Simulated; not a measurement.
An input and the part of its output that reports the observables at the nuclei.

The cell is a computed structure from the Materials Project (it need not be an observed phase).

```yaml
crystal:
  lattice:
    - [3.7235696648, -9.08539783, 0.0]
    - [3.7235696648, 9.08539783, 0.0]
    - [-2.2202041273, 0.0, 7.3853063011]
  atoms:
    - { symbol: Cs, position: [0.53599567, 0.46400433, 0.75] }
    - { symbol: Cs, position: [0.46400433, 0.53599567, 0.25] }
    - { symbol: Cs, position: [0.98161558, 0.01838442, 0.75] }
    - { symbol: Cs, position: [0.01838442, 0.98161558, 0.25] }
    - { symbol: Cs, position: [0.47558896, 0.8342978, 0.61562693] }
    - { symbol: Cs, position: [0.1657022, 0.52441104, 0.88437307] }
    - { symbol: Cs, position: [0.52441104, 0.1657022, 0.38437307] }
    - { symbol: Cs, position: [0.8342978, 0.47558896, 0.11562693] }
    - { symbol: Fe, position: [0.30730103, 0.99293118, 0.90252545], spin: -5.0 }
    - { symbol: Fe, position: [0.00706882, 0.69269897, 0.59747455], spin: 5.0 }
    - { symbol: Fe, position: [0.69269897, 0.00706882, 0.09747455], spin: 5.0 }
    - { symbol: Fe, position: [0.99293118, 0.30730103, 0.40252545], spin: -5.0 }
    - { symbol: O, position: [0.27057641, 0.96990477, 0.64396047] }
    - { symbol: O, position: [0.03009523, 0.72942359, 0.85603953] }
    - { symbol: O, position: [0.72942359, 0.03009523, 0.35603953] }
    - { symbol: O, position: [0.96990477, 0.27057641, 0.14396047] }
    - { symbol: O, position: [0.5, 0.0, 0.0] }
    - { symbol: O, position: [0.0, 0.5, 0.5] }
    - { symbol: O, position: [0.64062741, 0.80208479, 0.96661352] }
    - { symbol: O, position: [0.19791521, 0.35937259, 0.53338648] }
    - { symbol: O, position: [0.35937259, 0.19791521, 0.03338648] }
    - { symbol: O, position: [0.80208479, 0.64062741, 0.46661352] }
magnetization:
  spin_polarized: true
kpoints:
  mp_grid: { grid: [3, 3, 3] }
scf:
  occupations: { method: fermi_dirac, width: 0.02 }
hamiltonian:
  xc: pbe
  pseudopotentials: { kind: paw }
output:
  forces: true
  stress: true
  populations: true
  efg:
    quadrupole_moments_barn: { Cs: -0.00343, Fe: 0.16, O: -0.02558 }
    contact_densities: true
```

The quadrupole moment typed for Fe is that of the 14.4 keV Mössbauer state of ⁵⁷Fe; the ground state has I = 1/2 and no quadrupole moment.

```sh
dft run input.yaml --threads 2 --pin off --max-ram 5120MiB --backend cpu --events-out ev --progress --plain --runs-dir out
```

Of the output, the block on the nuclei alone is shown; the set-up, the SCF iterations, energies, forces and stress are cut. One atom of each set with nearly equal values is shown.

```
--- PAW observables at the nuclei: V_zz in 10²¹ V/m², potentials from the cell's mean, atoms counted from 1 ---
  atom   1  Cs V_zz =    +2.982342   η = 0.1883   by run symmetry: allowed   C_q = -0.2473 MHz
            electrostatic potential = -9375.527318 V   contact ρ = 1900607.432686 e/Å³   contact ρ_s (e/Å³): all electrons -0.000002, valence -0.000002
  atom   3  Cs V_zz =    +3.159633   η = 0.7797   by run symmetry: allowed   C_q = -0.2621 MHz
            electrostatic potential = -9375.277940 V   contact ρ = 1900606.531780 e/Å³   contact ρ_s (e/Å³): all electrons +0.000001, valence -0.000002
  atom   5  Cs V_zz =    -4.892257   η = 0.2885   by run symmetry: allowed   C_q = +0.4057 MHz
            electrostatic potential = -9375.436306 V   contact ρ = 1900606.917360 e/Å³   contact ρ_s (e/Å³): all electrons +0.054340, valence +0.051546
  atom   9  Fe V_zz =    +5.484060   η = 0.8028   by run symmetry: allowed   C_q = +21.2166 MHz
            electrostatic potential = -3203.034155 V   contact ρ = 100572.216032 e/Å³   contact ρ_s (e/Å³): all electrons +3.199241, valence -5.477447
  atom  13  O  V_zz =    -3.278401   η = 0.9547   by run symmetry: allowed   C_q = +2.0278 MHz
            electrostatic potential = -623.639984 V   contact ρ = 2158.671771 e/Å³   contact ρ_s (e/Å³): all electrons +0.001767, valence +0.000747
  atom  17  O  V_zz =    +4.983784   η = 0.3408   by run symmetry: allowed   C_q = -3.0826 MHz
            electrostatic potential = -623.433146 V   contact ρ = 2158.194010 e/Å³   contact ρ_s (e/Å³): all electrons +0.000002, valence +0.000001
  atom  19  O  V_zz =    +2.146129   η = 0.2196   by run symmetry: allowed   C_q = -1.3274 MHz
            electrostatic potential = -624.238848 V   contact ρ = 2158.618337 e/Å³   contact ρ_s (e/Å³): all electrons +0.294888, valence +0.707721
```

The run took 5.3 min of wall time (9.9 min of CPU time) and 1.8 GiB at its peak, on 2 threads of Intel Xeon Processor @ 2.50GHz (Skylake/Cascade Lake) (x86_64; 62 cores open to the job, memory cap 5.0 GiB, no GPU), a shared host with a load of 0.9 a core.

The largest force is 0.5 eV/Å, so the atoms aren't at the calculated equilibrium and relaxing them would move these values. Without spin–orbit coupling (the program notes it for Cs) the gradients can shift by some per cent, and by up to a factor of two, as the program warns. With these PAW files V_zz is typically within 2 to 3 % of all-electron values, but misses above 10 % occur on Fe. The magnetic order is the one that the run reached from its start moments, not necessarily the measured one.
